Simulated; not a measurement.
Relaxed YHSe (space group P-6m2):

```
YHSe
1.0
    7.52746     0.00000     0.00000
   -1.88186     3.25948     0.00000
    3.76373     0.00000     3.81456
Y H Se
2 2 2
Direct
  0.00000   0.00000   0.00000
  0.50000   0.00000   0.00000
  0.16667   0.66667   0.00000
  0.66667   0.66667   0.00000
  0.08333   0.33333   0.50000
  0.58333   0.33333   0.50000
```

The atoms are displaced by Q × the pattern below (from a DFPT mode at L = (0.5, 0.0, 0.5), largest move 1; Q in Å), at fixed cell. (q is in reciprocal vectors of the primitive cell; the cell shown is doubled to hold the pattern.)

```csv
atom,x,y,z
Y1,0.000,0.000,-0.715
Y2,0.000,0.000,0.715
H3,0.000,0.000,-0.600
H4,0.000,0.000,0.600
Se5,-0.866,-0.500,0.000
Se6,0.866,0.500,0.000
```

All values below come from LDA (plane waves to 420 eV, PAW, scalar-relativistic). k mesh 10×10×10 (Γ-centred), Fermi-Dirac smearing 0.05 eV. The energy includes the smearing's −TS. This structure of YHSe comes from the Materials Project and wasn't matched to a measured cell, so whether it has been observed is unchecked. YHSe is run without spin polarisation. YHSe was relaxed with its symmetry unable to fall. ΔE is measured from the undisplaced structure.

The scan covers Q from -0.280 to 0.280 Å in 13 points.

Task: Is this a single well or a double well?

Result: A single well with its minimum at or next to zero displacement.

Task: Which space group does the distorted structure have?

Result: Imm2 (No. 44), lowered from P-6m2.

Task: What is the energy change at Q = 0.280 Å?

Result: 632 meV/cell.

Task: What harmonic wavenumber does the curvature at Q = 0 give?

Result: 131 cm⁻¹.

(For displaced atoms, the force is minus the slope of the energy, and its curvature is a force constant, which sets phonon frequencies.)
